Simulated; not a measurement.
NiH:
```
NiH
1.0
    0.00000     1.83995     1.83995
    1.83995     0.00000     1.83995
    1.83995     1.83995     0.00000
Ni H
1 1
Cartesian
  0.00000   0.00000   0.00000
  1.83995   1.83995   1.83995
```

Relaxed with r²SCAN. Special points in fractions of this cell's reciprocal vectors: Γ (0.000, 0.000, 0.000); X (0.500, 0.000, 0.500); U (0.625, 0.250, 0.625); K (0.375, 0.375, 0.750); L (0.500, 0.500, 0.500); W (0.500, 0.250, 0.750).

Task: List the band energies nearest the Fermi level at these points for r²SCAN (plane waves, PAW).

Result: In eV from the Fermi level; about four levels below and three above (degenerate sets whole), none deeper than 8.9 eV; … stands for higher levels left out; points with the same levels are listed once.

```tsv
k	below	above
Γ	-2.15 -2.15 -2.15 -1.21 -1.21	15.66 …
X	-3.86 -0.56 -0.31 -0.31	0.42 3.88 …
U	-3.67 -2.25 -1.18 -0.55	2.60 3.91 …
L	-2.37 -2.37 -0.52 -0.52	4.00 …
W	-3.02 -3.02 -1.46 -0.31	3.27 …
```

Space group Fm-3m (rock salt). The workflow started from a Materials Project entry (that database holds measured and hypothetical structures alike); the Crystallography Open Database copy checked does not list it. Whether it is the stable phase at ambient conditions was not checked. The r²SCAN relaxation kept the symmetry of its start; whether a distortion lowers the energy is not shown. The run is not spin-polarised.

Potentials: the later of the program's two PAW sets.
